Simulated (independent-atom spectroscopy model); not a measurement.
# Angle-resolved photoemission from 4 nm V on Si

Simulated: angle-resolved photoelectron peak ratio of a uniform film on a substrate, with effective attenuation lengths from TPP-2M inelastic mean free paths (nominal band gaps) corrected for elastic scattering by the single-scattering albedo, Dirac-Hartree-Slater cross sections, magic-angle geometry in the dipole approximation. Angles are from the surface normal. Film V (5.78 g/cm³) on Si (2.33 g/cm³), photon energy 1486.7 eV, peaks V 2p3/2 (film) and Si 2s (substrate).

Attenuation lengths: 1.52 nm for the film peak in the film, 2.00 nm for the substrate peak in the film and 2.75 nm in the substrate.

The ratio is R = R∞·[1 − exp(−d/(L_f cos θ))]/exp(−d/(L_s cos θ)), with L_f and L_s the first two lengths and R∞ = 4.907 the ratio of the bulk signals, which holds the third.

```csv
emission angle (°),film/substrate ratio
0,33.6
10,34.8
20,38.7
30,47.0
40,64.6
45,80.9
50,108
55,159
```
